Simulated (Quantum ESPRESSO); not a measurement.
**How field gradients follow strain in LiCl (Fm-3m)**

```xyz
2
Lattice="0.0000 2.5421 2.5421 2.5421 0.0000 2.5421 2.5421 2.5421 0.0000" Properties=species:S:1:pos:R:3 pbc="T T T"
Li     0.0000     0.0000     0.0000
Cl     2.5421     2.5421     2.5421
```
The cell was made here from a computed Materials Project entry: atoms relaxed in the unchanged cell (PBE without dispersion, pw.x of a modified build of Quantum ESPRESSO, symmetry kept). The parent is LiCl in Fm-3m. Stability against distortions was not tested.

The last row's change in full: strained by +2 % along the cube axis and by -1 % across it, atoms relaxed (PBE, pw.x of Quantum ESPRESSO); the other rows go along the same path.

Method: field gradients by PBE PAW (JTH datasets; density from pw.x of Quantum ESPRESSO, gradients reconstructed from it by a script), 25 Ha, k-mesh 8×8×8 through Γ. Values are those of the named site's first atom. Cores are frozen. Against all-electron runs on small test molecules, this scheme's |Vzz| missed by +6 % on Li, −3 to −9 % on Cl. The structure is static (0 K, no zero-point motion).

Unchanged cell: Vzz Li (a.u.) = 0.000, Vzz Cl (a.u.) = 0.000.

Q: How do these values move along the path (axial strain (%): -2, -1, +1, +2)?

A: 
```tsv
axial strain (%)	Vzz Li (a.u.)	Vzz Cl (a.u.)
-2	-0.003	0.009
-1	-0.002	0.004
0	0.000	0.000
+1	0.002	-0.005
+2	0.003	-0.009
```

As single numbers, gradients under 0.02 a.u. lie near what cutoff and mesh leave (some 0.003 a.u. in our sweeps); these rows share cutoff and mesh counts, so their differences are steadier.
